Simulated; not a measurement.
W:
```xyz
2
Lattice="4.1196 0.0000 0.0000 -2.0598 3.5677 0.0000 0.0000 0.0000 26.0000" Properties=species:S:1:pos:R:3 pbc="T T F"
W      0.0000     2.3785    13.0000
W      2.0598     1.1892    13.0000
```
The run is spin-polarised; directions of the spins, atom by atom: ↑ ↓.
The layer is periodic in x and y and isolated along z.

Relaxed with r²SCAN+D4.

Problem. All from r²SCAN+D4 (plane waves, PAW), unless another level is named. Give the valence-band maximum.

Solution. at Γ.

Problem. And the electron affinity (Kohn–Sham)?

Solution. 4.55 eV.

Problem. Predict the conduction-band minimum.

Solution. at M.

Problem. Next, the band gap?

Solution. 0.47 eV (indirect).

Space group P6/mmm (flat honeycomb-type). The layer was typed in or built on a layer type; whether it exists free-standing was not checked. It is flat by the symmetry kept. The cell was relaxed with r²SCAN+D4 under the symmetry of its start, as lowered by the spin order; whether a distortion lowers the energy is not shown. The final state is antiferromagnetic; a ferromagnetic start lost its moments and ended higher in energy. Other orders were not tried, so this is not a proven ground state. Other orbital occupations within this spin state were not tried. Point labels and valley counts follow the cell and symmetry of the run, lower than the named group. Spin–orbit coupling is left out wherever it is not named.

Potentials: the later of the program's two PAW sets.
